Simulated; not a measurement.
According to PBEsol in a plane-wave PAW code, LaSb in the rock salt structure (Fm-3m) relaxes to a = 6.453 Å. La has 6 nearest neighbours from 3.23 Å (octahedral); Sb has 6 nearest neighbours from 3.23 Å (octahedral). Its formation energy from the elements is -1255 meV/atom, with no fitted shifts.

Electronic character: metallic (no gap). Gap from PBEsol with spin–orbit coupling: none (metallic).

The bulk modulus is 571 kbar. The relaxed-ion elastic constants in GPa are C11 = 143, C12 = 14.2, C44 = 17.8. The elastic constants imply a Debye temperature near 224 K. The highest mode at Γ lies at 127 cm⁻¹.

The workflow started from an entry of the Crystallography Open Database (COD). Its standing as an ambient phase is unchecked. Symmetry was held in the PBEsol relaxation; of distortions, only those at the zone centre were tested. As this level gives no gap, shear constants depend on the k-mesh and smearing (Fermi–Dirac, 0.1 eV here). As this level gives no gap, phonon frequencies hold no LO–TO term and depend on the k-mesh and smearing (Fermi–Dirac, 0.1 eV here). The references are the lowest solids computed at this level, not always the standard phases. Spin–orbit coupling is left out wherever it is not named.

Potentials: the later of the program's two PAW sets.
